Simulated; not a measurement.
Relaxed-ion elastic tensor of Hf3N4 in space group I-43d (No. 220; Hf on 12a, N on 16c) in GPa (Voigt order), PBEsol in a plane-wave PAW code; density 13.35 g/cm³, 10.51 Å³ per atom.

```
461  149  149  0.0  0.0  0.0
149  461  149  0.0  0.0  0.0
149  149  461  0.0  0.0  0.0
0.0  0.0  0.0  143  0.0  0.0
0.0  0.0  0.0  0.0  143  0.0
0.0  0.0  0.0  0.0  0.0  143
```

**Question.** Is the crystal mechanically stable?

**Answer.** Yes: the smallest eigenvalue of C is 143 GPa.

**Question.** Work out the Voigt, Reuss and Hill averages.

**Answer.** K_V = 253, K_R = 253, K_H = 253; G_V = 148, G_R = 148, G_H = 148 GPa.

**Question.** Give Young's modulus, Poisson's ratio, Pugh's ratio and the universal anisotropy index.

**Answer.** E = 9KG/(3K + G) = 372 GPa; ν = 0.25; K/G = 1.71 (near the Pugh limit of 1.75, no verdict); A_U = 5G_V/G_R + K_V/K_R − 6 = 0.01.

**Question.** Estimate the sound speeds and the Debye temperature.

**Answer.** v_l = √((K + 4G/3)/ρ) = 5810 m/s, v_t = √(G/ρ) = 3330 m/s, mean 3700 m/s; Θ = (h/k)(3n/4πV)^(1/3) v_m = 503 K.

**Question.** Give the Zener ratio and Young's modulus along [100], [110] and [111].

**Answer.** A = 2C44/(C11 − C12) = 0.92; 1/E = S11 − 2(S11 − S12 − S44/2)Γ with Γ = 0, 1/4, 1/3 gives 388, 368, 361 GPa.

Symmetry was held in the PBEsol relaxation. The run is not spin-polarised. Scalar-relativistic: spin–orbit coupling is off unless named, which matters more the heavier the elements.

Potentials: the later of the program's two PAW sets.
